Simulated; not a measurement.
Mo₂CO₂:
```yaml
crystal:
  lattice:
    - [2.91055, 0.00000, 0.00000]
    - [-1.45528, 2.52061, 0.00000]
    - [0.00000, 0.00000, 37.00000]
  atoms:
    - { symbol: O, position: [0.33333, 0.66667, 0.43092] }
    - { symbol: Mo, position: [0.66667, 0.33333, 0.46283] }
    - { symbol: C, position: [0.00000, 0.00000, 0.50049] }
    - { symbol: Mo, position: [0.33333, 0.66667, 0.53635] }
    - { symbol: O, position: [0.00000, 0.00000, 0.56908] }
```
Free-standing layer in the xy plane with vacuum along z and no interaction between images.

Relaxed with PBE.

Task: All from DFT-PBE with PAW potentials, unless another level is named. Give the electronic character.

Result: metallic.

Task: Predict the gap with spin–orbit coupling.

Result: none.

Task: Give the work function.

Result: 7.31 from the upper, 6.59 eV from the lower vacuum level.

Space group P3m1 (M2XT2 MXene (mixed sites)-type). The layer was typed in or built on a layer type; whether it exists free-standing was not checked. The cell was relaxed with PBE under the symmetry of its start; whether a distortion lowers the energy is not shown. No spin polarisation was allowed. No Hubbard U is applied. Spin–orbit coupling is left out wherever it is not named.

Potentials: the later of the program's two PAW sets.
